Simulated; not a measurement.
The relaxed structure here is a generated cell of Pd: the first start was made by placing the elements on the sites of a structure type, and the end was not matched to a known phase here, so it may be hypothetical. Known forms of Pd include space group No. 225.

A relaxed structure of Pd. Level of theory: r2SCAN (plane waves to 500 eV, PAW, scalar-relativistic).

```xyz
1
Lattice="-1.5549 1.5549 1.5549 1.5549 -1.5549 1.5549 1.5549 1.5549 -1.5549" Properties=species:S:1:pos:R:3 pbc="T T T"
Pd     0.0000     0.0000     0.0000
```

Q: Find the space group and the Wyckoff positions (tolerance 0.01 Å).

A: Space group Im-3m (No. 229); a = 3.110 Å, b = 3.110 Å, c = 3.110 Å, α = 90.00°, β = 90.00°, γ = 90.00°

```json
[
 {"atom": "Pd", "site": "2a", "symmetry": "m-3m", "x": "0.0000", "y": "0.0000", "z": "0.0000"}
]
```

This is the bcc (W type).

Q: Give the shortest distances between elements (the closest pairs, up to four, under 3.6 Å).

A: Pd–Pd 2.69 Å.

| Item | Value |
|---|---|
| Volume per atom | 15.04 Å³ |
| Band gap | no gap (metallic) |
| Density of states at the Fermi level | about 1.2 states/eV/atom (0.05 eV Fermi–Dirac broadening, 21×21×21 k-mesh) |

No spin polarisation in the result.

The run could not lose the symmetry of its start, so the end can be a saddle point.
